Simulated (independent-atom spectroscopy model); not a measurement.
Calculated: specular X-ray reflectivity by Parratt recursion with Névot-Croce roughness and Henke factors; no beam divergence or background; θ is the grazing angle of incidence, not 2θ. Photon energy 8047.8 eV (λ = 1.5406 Å).

**Question.** A film of Rh lies on Si (density 2.33 g/cm³, roughness 0.35 nm). What thickness, density and surface roughness give this curve?

| θ (°) | log₁₀ R |
| --- | --- |
| 0.1 | -0.02 |
| 0.15 | -0.03 |
| 0.2 | -0.04 |
| 0.25 | -0.05 |
| 0.3 | -0.07 |
| 0.35 | -0.09 |
| 0.4 | -0.13 |
| 0.45 | -0.23 |
| 0.5 | -0.51 |
| 0.55 | -1.33 |
| 0.6 | -1.78 |
| 0.65 | -1.35 |
| 0.7 | -1.41 |
| 0.75 | -1.80 |
| 0.8 | -2.72 |
| 0.85 | -3.09 |
| 0.9 | -2.33 |
| 0.95 | -2.20 |
| 1 | -2.33 |
| 1.05 | -2.72 |
| 1.1 | -3.63 |
| 1.15 | -3.86 |
| 1.2 | -3.11 |
| 1.25 | -2.93 |
| 1.3 | -3.00 |
| 1.35 | -3.26 |
| 1.4 | -3.79 |
| 1.45 | -4.29 |
| 1.5 | -3.86 |
| 1.55 | -3.61 |
| 1.6 | -3.58 |
| 1.65 | -3.73 |
| 1.7 | -4.02 |
| 1.75 | -4.36 |
| 1.8 | -4.39 |
| 1.85 | -4.22 |
| 1.9 | -4.14 |
| 1.95 | -4.19 |
| 2 | -4.34 |
| 2.05 | -4.55 |

**Answer.** The curve was made with thickness 12.9 nm, density 11.73 g/cm³ and roughness 0.79 nm. In a fit the fringe spacing fixes the thickness, the fringe contrast, and the critical angle where the film's is the higher one, the density, and the decay at high angle the roughness. Three successive clear minima on this grid, from 1.15° to 1.8°, give λ/(2Δsin θ) ≈ 14 nm without a refraction correction.
